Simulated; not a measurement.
A starting guess for CuC₆:

```
CELL_PARAMETERS angstrom
      4.27817     0.00000     0.00000
     -2.13908     3.70500     0.00000
      0.00000     0.00000     3.45483
ATOMIC_POSITIONS crystal
  C  0.33333 0.33333 0.00000
  C  0.66667 0.00000 0.00000
  C  0.00000 0.66667 0.00000
  C  0.33333 0.00000 0.00000
  C  0.66667 0.66667 0.00000
  C  0.00000 0.33333 0.00000
  Cu 0.00000 0.00000 0.50000
```

Question: What pressure and largest force component does the unnamed program at the r²SCAN+D4 level (PAW) find here?

Answer: 16.9 GPa and 1.43 eV/Å.

Question: Cell and atoms are relaxed under the start's symmetry. What changes?

Answer: The volume grows by 22.6 % and the energy changes by -50 meV/atom; space group P6/mmm. Structure at the end of this first relaxation, on a coarse k-mesh:
```
CELL_PARAMETERS angstrom
      4.28858     0.00000     0.00000
     -2.14429     3.71402     0.00000
      0.00000     0.00000     4.21431
ATOMIC_POSITIONS crystal
  C  0.33455 0.33455 0.00000
  C  0.66545 0.00000 0.00000
  C  0.00000 0.66545 0.00000
  C  0.33455 0.00000 0.00000
  C  0.66545 0.66545 0.00000
  C  0.00000 0.33455 0.00000
  Cu 0.00000 0.00000 0.50000
```

A made-up cell: these elements were put on the sites of a structure type; neither database checked (COD, Materials Project) lists it. Whether it is the stable phase at ambient conditions was not checked. The cell was relaxed with r²SCAN+D4 under the symmetry of its start; its stability against distortions is not shown here. No spin polarisation was allowed.

Potentials: the later of the program's two PAW sets.
